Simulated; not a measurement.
Q: Each is relaxed and computed with plane-wave PAW PBE. Which is the only metal?
(A) VGe2, P6/mmm (V on 1a, Ge on 2d)
(B) GeS2, R-3m (Ge on 3a, S on 6c)
(C) SiGe, Pmma (Si on 2e, Si on 2f, Ge on 2e, Ge on 2f)
(D) GeS, wurtzite

A: A, VGe2, P6/mmm (V on 1a, Ge on 2d). VGe2: metal; GeS: gap 1.00 eV (indirect); SiGe: gap 0.37 eV (indirect); GeS2: gap 0.67 eV (indirect). Constructed cells (a structure type filled with these elements, in neither database checked): VGe2, P6/mmm (V on 1a, Ge on 2d); GeS, wurtzite; GeS2, R-3m (Ge on 3a, S on 6c). Typed or built starts, not in the databases checked: SiGe, Pmma (Si on 2e, Si on 2f, Ge on 2e, Ge on 2f). Began spin-polarised and lost the moments: VGe2, P6/mmm (V on 1a, Ge on 2d). Weakly bound layers, chains or molecules computed without a dispersion correction, so cells and soft constants are ill determined: GeS2, R-3m (Ge on 3a, S on 6c). All cells were relaxed under the symmetry of their starts (and spin orders); stability against distortions was not tested throughout. Scalar-relativistic: spin–orbit coupling is off unless named, which matters more the heavier the elements.

Potentials: the later of the program's two PAW sets.
